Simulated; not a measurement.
V2CF2:
```yaml
crystal:
  lattice:
    - [2.98622, 0.00000, 0.00000]
    - [-1.49311, 2.58614, 0.00000]
    - [0.00000, 0.00000, 35.00000]
  atoms:
    - { symbol: F, position: [0.33333, 0.66667, 0.43429] }
    - { symbol: V, position: [0.66667, 0.33333, 0.47088] }
    - { symbol: C, position: [0.00000, 0.00000, 0.50000] }
    - { symbol: V, position: [0.33333, 0.66667, 0.52912] }
    - { symbol: F, position: [0.66667, 0.33333, 0.56571] }
```
The layer is periodic in x and y and isolated along z.

Relaxed with PBE.

Question: All from plane-wave PAW PBE, unless another level is named. Give the electronic character.

Answer: metallic.

Question: What about the work function?

Answer: 5.34 eV.

Space group P-3m1 (M2XT2 MXene (fcc sites)-type). The layer was typed in or built on a layer type; whether it exists free-standing was not checked. The PBE relaxation kept the symmetry of its start; its stability against distortions is not shown here. The workflow began spin-polarised and lost its moments. No Hubbard U is applied. The compound may be a true metal, but semilocal functionals without U, or a wrong spin order, can also close a gap.

Potentials: the later of the program's two PAW sets.
